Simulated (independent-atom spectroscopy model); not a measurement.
## Angle-resolved photoemission from 0.48 nm BaTiO₃ on Al₂O₃

Model calculation of the angle-resolved photoelectron peak ratio of a uniform film on a substrate, with effective attenuation lengths from TPP-2M inelastic mean free paths (nominal band gaps) corrected for elastic scattering by the single-scattering albedo, Dirac-Hartree-Slater cross sections, magic-angle geometry in the dipole approximation. Angles are from the surface normal. Film BaTiO₃ (5.68 g/cm³) on Al₂O₃ (3.95 g/cm³), photon energy 1486.7 eV, peaks Ba 3d5/2 (film) and Al 2s (substrate).

Attenuation lengths: 1.21 nm for the film peak in the film, 2.10 nm for the substrate peak in the film and 2.81 nm in the substrate.

The ratio is R = R∞·[1 − exp(−d/(L_f cos θ))]/exp(−d/(L_s cos θ)), with L_f and L_s the first two lengths and R∞ = 4.548 the ratio of the bulk signals, which holds the third.

```
emission angle (°)  film/substrate ratio
                 0                  1.87
                10                  1.90
                20                  2.00
                30                  2.18
                40                  2.48
                45                  2.70
                50                  2.99
                55                  3.38
```
